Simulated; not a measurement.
## Fields on a plane of Mg (space group R-3m)

```yaml
crystal:
  lattice:
    - [1.58503, 0.91512, 7.77780]
    - [-1.58503, 0.91512, 7.77780]
    - [0.00000, -1.83024, 7.77780]
  atoms:
    - { symbol: Mg, position: [0.00000, 0.00000, 0.00000] }
    - { symbol: Mg, position: [0.22204, 0.22204, 0.22204] }
    - { symbol: Mg, position: [0.77796, 0.77796, 0.77796] }
```

The slice is a (0001) plane (indices of the conventional cell) through the point (0.222, 0.222, 0.222) (fractional), spanned by u = [1 0 -1] and v = [-1 2 -1] in vectors of this cell: u (3.17 Å) and v (5.49 Å, at 90° to u). It covers one period; positions are fractions (u, v).

Atoms on it: Mg at (0.00, 0.00); Mg at (0.50, 0.50).

Level of theory: PBEsol (plane waves to 420 eV, PAW, scalar-relativistic). k mesh 17×17×17. These are valence fields of a PAW run, semicore shells included where kept as valence: close to a nucleus they are smooth pseudo fields. Mg was relaxed with its symmetry unable to fall. This structure of Mg comes from the Materials Project and wasn't matched to a measured cell, so whether it has been observed is unchecked; the measured ambient cells at hand have space group No. 194.

| v \ u | 0.00 | 0.12 | 0.25 | 0.38 | 0.50 | 0.62 | 0.75 | 0.88 |
|---|---|---|---|---|---|---|---|---|
| 0.96 | x | x | x | 2.2 | 4.8 | 2.2 | x | x |
| 0.86 | x | x | 0.8 | 4.7 | 5.9 | 4.7 | 0.8 | x |
| 0.75 | 4.1 | 4.3 | 4.6 | 4.5 | 4.3 | 4.5 | 4.6 | 4.3 |
| 0.64 | 5.6 | 4.5 | 0.7 | x | x | x | 0.7 | 4.5 |
| 0.54 | 4.7 | 2.1 | x | x | x | x | x | 2.1 |
| 0.43 | 5.1 | 3.0 | x | x | x | x | x | 3.0 |
| 0.32 | 6.0 | 5.2 | 2.9 | -0.4 | x | -0.4 | 2.9 | 5.2 |
| 0.21 | 2.0 | 2.7 | 4.1 | 5.0 | 5.3 | 5.0 | 4.1 | 2.7 |
| 0.11 | x | x | x | 3.7 | 5.3 | 3.7 | x | x |
| 0.00 | x | x | x | 1.9 | 4.6 | 1.9 | x | x |

Values: electrostatic potential energy of an electron, from the cell's mean, in eV. Points within 1 Å of a nucleus are blanked (x), as the pseudised field means little there. The zero, the cell's mean, hangs on the PAW cores.

```
|xxx40037873004xx|
|xx5200589850025x|
|5420027999720024|
|0000158999851000|
|0002589999985200|
|2235789999987532|
|5567888888888765|
|6677765333567776|
|6666420000024666|
|6664100000001466|
|6651002454200156|
|7630025xxx520036|
|763004xxxxx40036|
|873005xxxxx50037|
|873004xxxxx40037|
|9850025xxx520058|
|9972002454200279|
|9985100000001589|
|9998520000025899|
|9998753222357899|
|8888876555678888|
|3356777666777653|
|0002466666664200|
|0000146666641000|
|5420015666510024|
|xx5200367630025x|
|xxx40036763004xx|
|xxx50037873005xx|
```
Scale: ten equal steps from 0.05 (start of '0') to 0.69 (end of '9'), in the order '0123456789'. Values: electron localisation function (ELF). The map has 16 points along u (one character each, u = 0 at the left) and 28 along v (v = 0 in the bottom row). Points within 0.5 Å of a nucleus are blanked (x), as the pseudised field means little there.

The density on the Mg–Mg line (3.17 Å) at its midpoint is 0.10 e/Å³ and the ELF at that point is 0.58. ELF maximum in the middle third of the Mg–Mg line: 0.58, 1.6 Å from Mg.
